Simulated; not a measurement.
Input file for the program:

Input:
```yaml
crystal:
  lattice:
    - [-1.5264736346, 1.5264736346, 1.5264736346]
    - [1.5264736346, -1.5264736346, 1.5264736346]
    - [1.5264736346, 1.5264736346, -1.5264736346]
  atoms:
    - { symbol: Ru, position: [0.0, 0.0, 0.0] }
kpoints:
  mp_grid: { grid: [19, 19, 19] }
basis: { xc_grid: 2 }
hamiltonian:
  xc: pbe
  pseudopotentials: { kind: paw }
scf:
  occupations: { method: gaussian, width: 0.1 }
relax:
  f_tol: 0.01
  max_steps: 60
  cell: { stress_tol: 0.015 }
output: { eigenvalues: true }
```

Output (shortened):

```
Pseudopotential: Ru, paw, valence charge 16
Functional definition: PBE
Crystal: 1 atoms, lattice volume = 14.227 Å³
Basis set: ecut = 420 eV, 321 PW (Γ), exchange–correlation on 36×36×36 points (8 copies of the dense FFT grid, shifted against one another)
Bands: 12, of which v1, the nominal top of the filled ones, is band 8 counted from 1 (7 counted from 0)
Symmetry: 48 space group operations
Space group: Im-3m (ITA 229), of the structure as read, at distance tolerance 2.4e-5 Å
k-points: 220 of 6859
SCF iter   1: F=—  HF=-5878.064931 eV  |F-HF|=—  |Δ(HF+E_count)|=         —  Δρ=3.22e-3  dr2=2.39e-4  ethr=1.77e-3  ⟨swp⟩=5.0  Hψ=14493  notcnv=0
preconditioner: auto → none
SCF iter   2: F=—  HF=-5878.064865 eV  |F-HF|=—  |Δ(HF+E_count)|=   6.60e-5  Δρ=1.71e-3  dr2=8.03e-5  ethr=1.49e-6  ⟨swp⟩=2.0  Hψ=6088  notcnv=0
SCF iter   3: F=—  HF=-5878.065056 eV  |F-HF|=—  |Δ(HF+E_count)|=   1.91e-4  Δρ=7.41e-4  dr2=7.44e-5  ethr=5.02e-7  ⟨swp⟩=2.0  Hψ=4410  notcnv=0
SCF iter   4: F=—  HF=-5878.065033 eV  |F-HF|=—  |Δ(HF+E_count)|=   2.26e-5  Δρ=1.75e-4  dr2=3.86e-6  ethr=4.65e-7  ⟨swp⟩=2.4  Hψ=3607  notcnv=0
iter 5 did not close the SCF: its close was put off for the readings that it lacked (scf_convergence_deferred on its scf_iter line)
SCF iter   5: F=-5878.065032 eV  HF=-5878.065032 eV  |F-HF|=1.36e-8  |Δ(HF+E_count)|=   1.18e-6  Δρ=2.16e-5  dr2=3.36e-8  ethr=2.42e-8  ⟨swp⟩=2.3  Hψ=3793  notcnv=0
SCF iter   6: F=-5878.065032 eV  HF=-5878.065032 eV  |F-HF|=5.38e-9  |Δ(HF+E_count)|=   3.00e-9  Δρ=7.77e-6  dr2=7.87e-9  ethr=2.10e-10  ⟨swp⟩=2.1  Hψ=8294  notcnv=0
SCF 1 converged in 6 iterations: F = -5878.065032 eV  dr2 = 7.87e-9
relax step   1: F+E_penalty+E_count = -5878.06503224 eV  Δ(F+E_penalty+E_count) = +0.000e0 eV  max|allowed force component| = 0.000e0 eV/Å  Δτ_max = 0.0000 Å  P = +0.063 GPa  Ω = 14.227 Å³  (6 SCF iters, dr2 threshold 1.00e-7 eV, accepted)
Crystal: 1 atoms, lattice volume = 14.234 Å³
iter 1 solved again at ethr=4.99e-10 eV; its pass at ethr=3.10e-3 eV (dr2=7.99e-8 eV) is discarded
SCF iter   1: F=—  HF=-5878.065032 eV  |F-HF|=—  |Δ(HF+E_count)|=         —  Δρ=2.97e-5  dr2=9.42e-8  ethr=4.99e-10  ⟨swp⟩=2.0  Hψ=17368  notcnv=0
preconditioner: auto → none
SCF iter   2: F=—  HF=-5878.065029 eV  |F-HF|=—  |Δ(HF+E_count)|=   3.23e-6  Δρ=1.50e-5  dr2=1.12e-8  ethr=4.99e-10  ⟨swp⟩=2.2  Hψ=3668  notcnv=0
SCF iter   3: F=-5878.065029 eV  HF=-5878.065029 eV  |F-HF|=5.48e-10  |Δ(HF+E_count)|=  8.17e-10  Δρ=6.03e-6  dr2=2.06e-9  ethr=6.11e-11  ⟨swp⟩=3.8  Hψ=7543  notcnv=0
SCF 2 converged in 3 iterations: F = -5878.065029 eV  dr2 = 2.06e-9
relax step   2: F+E_penalty+E_count = -5878.06502919 eV  Δ(F+E_penalty+E_count) = +3.047e-6 eV  max|allowed force component| = 0.000e0 eV/Å  Δτ_max = 0.0000 Å  P = -0.068 GPa  Ω = 14.234 Å³  energy of the carried Pulay correction = -2.922e-6 eV  (3 SCF iters, …
Crystal: 1 atoms, lattice volume = 14.231 Å³
iter 1 solved again at ethr=1.46e-10 eV; its pass at ethr=3.10e-3 eV (dr2=2.33e-8 eV) is discarded
SCF iter   1: F=—  HF=-5878.065035 eV  |F-HF|=—  |Δ(HF+E_count)|=         —  Δρ=1.43e-5  dr2=2.87e-8  ethr=1.46e-10  ⟨swp⟩=2.0  Hψ=17369  notcnv=0
preconditioner: auto → none
SCF iter   2: F=—  HF=-5878.065031 eV  |F-HF|=—  |Δ(HF+E_count)|=   3.23e-6  Δρ=5.69e-6  dr2=1.94e-9  ethr=1.46e-10  ⟨swp⟩=2.2  Hψ=3980  notcnv=0
SCF iter   3: F=—  HF=-5878.065031 eV  |F-HF|=—  |Δ(HF+E_count)|=  3.98e-10  Δρ=2.39e-6  dr2=3.02e-10  ethr=1.21e-11  ⟨swp⟩=2.7  Hψ=4303  notcnv=0
SCF iter   4: F=—  HF=-5878.065031 eV  |F-HF|=—  |Δ(HF+E_count)|=  2.00e-11  Δρ=2.85e-7  dr2=3.62e-12  ethr=1.89e-12  ⟨swp⟩=1.1  Hψ=2749  notcnv=0
SCF iter   5: F=-5878.065031 eV  HF=-5878.065031 eV  |F-HF|=1.82e-12  |Δ(HF+E_count)|=    0.00e0  Δρ=2.13e-8  dr2=3.24e-14  ethr=1.00e-12  ⟨swp⟩=4.2  Hψ=8939  notcnv=0
SCF 3 converged in 5 iterations: F = -5878.065031 eV  dr2 = 3.24e-14
relax step   3: F+E_penalty+E_count = -5878.06503146 eV  Δ(F+E_penalty+E_count) = +7.821e-7 eV  max|allowed force component| = 0.000e0 eV/Å  Δτ_max = 0.0000 Å  P =  0.000 GPa  Ω = 14.231 Å³  energy of the carried Pulay correction = -1.397e-6 eV  (5 SCF iters, accepted)
Crystal: 1 atoms, lattice volume = 14.231 Å³
iter 1 solved again at ethr=1.16e-7 eV; its pass at ethr=3.10e-3 eV (dr2=1.85e-5 eV) is discarded
SCF iter   1: F=—  HF=-5878.065038 eV  |F-HF|=—  |Δ(HF+E_count)|=         —  Δρ=9.03e-7  dr2=1.65e-11  ethr=1.16e-7  ⟨swp⟩=3.0  Hψ=22419  notcnv=0
preconditioner: auto → none
SCF iter   2: F=—  HF=-5878.065034 eV  |F-HF|=—  |Δ(HF+E_count)|=   4.11e-6  Δρ=6.10e-7  dr2=1.24e-11  ethr=1.03e-13 (applied; sched 1.00e-12)  ⟨swp⟩=3.2  Hψ=6374  notcnv=0
SCF iter   3: F=—  HF=-5878.065034 eV  |F-HF|=—  |Δ(HF+E_count)|=  2.73e-12  Δρ=2.05e-7  dr2=3.67e-12  ethr=7.77e-14 (applied; sched 1.00e-12)  ⟨swp⟩=2.0  Hψ=4420  notcnv=0
SCF iter   4: F=—  HF=-5878.065034 eV  |F-HF|=—  |Δ(HF+E_count)|=  4.55e-12  Δρ=1.13e-7  dr2=9.53e-13  ethr=2.29e-14 (applied; sched 1.00e-12)  ⟨swp⟩=1.2  Hψ=2750  notcnv=0
SCF iter   5: F=-5878.065034 eV  HF=-5878.065034 eV  |F-HF|=0.00e0  |Δ(HF+E_count)|=  3.64e-12  Δρ=3.83e-8  dr2=1.06e-13  ethr=1.00e-12  ⟨swp⟩=4.0  Hψ=8838  notcnv=0
SCF 4 converged in 5 iterations: F = -5878.065034 eV  dr2 = 1.06e-13
relax step   4: F+E_penalty+E_count = -5878.06503357 eV  Δ(F+E_penalty+E_count) = -2.119e-6 eV  max|allowed force component| = 0.000e0 eV/Å  Δτ_max = 0.0000 Å  P = -0.001 GPa  Ω = 14.231 Å³  stress off target by 5.38e-4 GPa  SCF on the basis re-selected at …
basis re-selected at this cell: Δ(F+E_penalty+E_count) = -2.119e-6 eV, ΔP =  0.000 GPa vs the last step
SCF converged after 5 iterations
Stability not checked: this state was not tested for a lower state beside it, because too few of the mixer's solves of this state at the end of the SCF gave a …
Free energy (F): -5878.065034 eV
Harris-Foulkes:  -5878.065034 eV  (|F-HF|=0.00e0)
Internal energy: -5878.054498 eV  (E = F + TS)
E sigma→0 (E₀):  -5878.059766 eV
Entropy (-TS):   -0.010536 eV (-10.536 meV/atom)
Fermi energy:    22.366936 eV
--- Per-component energies (eV) ---
  E_band       = -70.141087
  E_kinetic    = 513.548182
  E_local      = -1308.154476  (includes V_loc(G=0)·N_el)
  E_nonlocal   = 344.024911
  E_hartree    = 420.467326
  E_xc         = -189.964929
  E_vxc        = -238.430287  (∫ρ·V_xc dr)
  E_paw        = -3461.025590  (= ΣΔE_a)
  E_vpaw       = -222.063870  (= ΣTr[D̂ρ^β])
  E_aug_tail   = -0.000187  (compensation charges beyond the density's cutoff)
  E_ewald      = -2196.949734
  E_smearing   = -0.010536  (= −TS)
  E_closure    = 0.000000  (closes the sum)
  Σ components = -5878.065034   (vs F -5878.065034, Δ=0.00e0)
  [band-id]    e_kinetic+e_local+e_nonlocal+2·e_hartree+e_vxc+e_vpaw+e_augmentation_tail = -70.141075   (vs E_band -70.141087, Δ=1.20e-5)
--- Forces (eV/Å), atoms counted from 1 ---
  atom   1  Ru     0.00000000     0.00000000     0.00000000
  max |Σ_I F_I| component: 0.0 eV/Å
--- Stress (GPa, compression-positive) ---
       -0.000538       0.000000       0.000000
        0.000000      -0.000538       0.000000
        0.000000       0.000000      -0.000538
  P = ⅓ Tr σ = -0.0005 GPa (-0.005 kbar)
--- Band table (eV; the first three rows and the last of 220) ---
  k-point 0: bands = ["-50.7201", "-20.1728", "-20.1728", "-20.1728", "14.4962", "19.6224", "19.6224", "19.6224", "22.2685", "22.2685", "39.2470", "39.2470"]
  k-point 1: bands = ["-50.7158", "-20.1989", "-20.1812", "-20.1727", "14.6159", "19.5676", "19.6194", "19.7245", "22.1955", "22.2718", "39.3155", "39.3777"]
  k-point 2: bands = ["-50.7033", "-20.2745", "-20.2057", "-20.1729", "14.9608", "19.4129", "19.6027", "20.0264", "22.0211", "22.2838", "39.4523", "39.6548"]
  k-point 219: bands = ["-50.4431", "-20.8302", "-20.8257", "-20.8257", "16.2952", "16.3117", "23.9975", "23.9975", "24.0747", "31.3341", "31.7466", "31.7466"]
--- Relaxed structure (3 steps of the walk, 2 accepted, 1 SCFs on fresh bases) ---
  F+E_penalty+E_count = -5878.06503357 eV   max|allowed force component| = 0.000e0 eV/Å   (the final SCF, on the basis selected at the relaxed cell)
  cell:  # Å, volume = 14.2306 Å³
    - [-1.5265870325565807, 1.5265870325565807, 1.5265870325565807]
    - [1.5265870325565807, -1.5265870325565807, 1.5265870325565807]
    - [1.5265870325565807, 1.5265870325565807, -1.5265870325565807]
  atoms:
    - { symbol: Ru, position: [0.0, 0.0, 0.0] }
```

Cost: around 10 core-seconds (rough) on shared cores.

The start of the workflow was typed in or built on a structure type; neither database checked (COD, Materials Project) lists it. It is not the phase usual at ambient conditions (space group No. 194). The cell was relaxed with PBE under the symmetry of its start; whether a distortion lowers the energy is not shown. No spin polarisation was allowed. Scalar-relativistic: spin–orbit coupling is off unless named, which matters more the heavier the elements.

Potentials: the later of the program's two PAW sets.

The program is a plane-wave DFT code.
